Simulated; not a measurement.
A starting guess for C:

```
CELL_PARAMETERS angstrom
     -2.43500     2.43500     2.43500
      2.43500    -2.43500     2.43500
      2.43500     2.43500    -2.43500
ATOMIC_POSITIONS crystal
  C  0.32200 0.32200 0.32200
  C  0.00000 0.00000 0.67800
  C  0.00000 0.67800 0.00000
  C  0.67800 0.00000 0.00000
  C  0.00000 0.00000 0.32200
  C  0.67800 0.67800 0.67800
  C  0.00000 0.32200 0.00000
  C  0.32200 0.00000 0.00000
```

Question: What pressure and largest force component does r²SCAN (plane waves, PAW) find here?

Answer: -0.2 GPa and 0.70 eV/Å.

Question: Cell and atoms are relaxed under the start's symmetry. What changes?

Answer: The volume shrinks by 0.7 % and the energy changes by -9 meV/atom; space group Im-3m. Structure at the end of this first relaxation, on a coarse k-mesh:
```
CELL_PARAMETERS angstrom
     -2.42920     2.42920     2.42920
      2.42920    -2.42920     2.42920
      2.42920     2.42920    -2.42920
ATOMIC_POSITIONS crystal
  C  0.32547 0.32547 0.32547
  C  0.00000 0.00000 0.67453
  C  0.00000 0.67453 0.00000
  C  0.67453 0.00000 0.00000
  C  0.00000 0.00000 0.32547
  C  0.67453 0.67453 0.67453
  C  0.00000 0.32547 0.00000
  C  0.32547 0.00000 0.00000
```

The start of the workflow was typed in or built on a structure type; neither database checked (COD, Materials Project) lists it. It is not the phase usual at ambient conditions (space group No. 194, 227). Symmetry was held in the r²SCAN relaxation; whether a distortion lowers the energy is not shown.

Potentials: the later of the program's two PAW sets.
